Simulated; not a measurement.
FeBiO$_{3}$ in space group P4mm (No. 99; Fe on 1a, Bi on 1b, O on 1a, O on 2c), PBEsol (plane waves, PAW), all energies at zero smearing, with the estimated change up to a 700 eV cutoff added, with one set of potentials and settings (totals compare only within such a set). Cell of 10 atoms (2 Fe, 2 Bi, 6 O): -36749.031 eV.

```tsv
element	reference phase	E (eV/atom)
Fe	Im-3m, 1 atoms in the cell, spin-polarised	-4448.8575
Bi	R-3m, 2 atoms in the cell	-12244.4675
O	C2/m, 4 atoms in the cell, spin-polarised	-558.3609
```

Formation energy per atom, worked out: (-36749.031 − 2×(-4448.8575) − 2×(-12244.4675) − 6×(-558.3609))/10 = -1.222 eV/atom (-118 kJ per mol of atoms), at 0 K, without zero-point energy or fitted corrections.

The workflow started from a Materials Project entry (that database holds measured and hypothetical structures alike); the Crystallography Open Database copy checked does not list it. It is not the phase usual at ambient conditions (space group No. 161). The PBEsol relaxation kept the symmetry of its start, as lowered by the spin order. At this level the phase is dynamically unstable (imaginary phonons). Magnetic state: antiferromagnetic, chosen from 5 collinear starts compared on coarse meshes (ties went to the first, and starts can fall back to one state), not a proven ground state. No Hubbard U is applied. A crystal of weakly bound layers computed without a dispersion correction: the cell and the soft elastic constants depend strongly on that. The references are the lowest solids computed at this level, not always the standard phases (solids in place of the gases). Spin–orbit coupling is left out wherever it is not named.

Potentials: the earlier of the program's two PAW sets. The files were generated under PBE; for other functionals the program regenerates the frozen cores, and for LDA and PBEsol the local potential too.
